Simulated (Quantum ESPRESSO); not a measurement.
# Kohn-Sham bands of ZnO (zinc blende)

```
CELL_PARAMETERS angstrom
      0.00000     2.27926     2.27926
      2.27926     0.00000     2.27926
      2.27926     2.27926     0.00000
ATOMIC_POSITIONS crystal
  Zn 0.00000 0.00000 0.00000
  O  0.25000 0.25000 0.25000
```

Structure: Materials Project mp-1986, symmetrised, not relaxed again. COD (Crystallography Open Database) has the formula in 2 space groups, this one among them (matched by group alone). Computed values, not measurements, from PBEsol: Quantum ESPRESSO (norm-conserving PseudoDojo potentials, cutoff 68 Ry, no spin polarisation, no spin-orbit coupling) on a Γ-centred 12×12×12 mesh, then Wannier90. Density: 12×12×12 mesh, Gaussian smearing 0.01 Ry.

Task: List the Kohn-Sham levels between −8 and 3.6 eV relative to the valence-band maximum at the high-symmetry points, as a band run of pw.x on that density gives them (levels within 2 meV counted together).

Result: 
| point | k (reciprocal lattice) | levels (eV) |
|---|---|---|
| Γ | 0.000 0.000 0.000 | -5.81 (×3), -4.51 (×2), 0.00 (×3), 0.65 |
| X | -0.500 -0.500 0.000 | -6.30, -4.93 (×2), -4.49, -4.36, -3.26, -2.26 (×2) |
| U | -0.375 -0.375 0.250 | -5.96, -5.13, -4.78, -4.44, -4.22, -4.08, -2.71, -1.73 |
| K | -0.375 0.000 0.375 | -5.96, -5.13, -4.78, -4.44, -4.22, -4.08, -2.71, -1.73 |
| L | 0.000 0.000 0.500 | -5.72, -5.55 (×2), -4.42 (×2), -4.16, -0.81 (×2) |
| W | -0.500 -0.250 0.250 | -5.81, -5.09, -5.03, -4.51, -4.01, -3.74, -3.04, -2.14 |
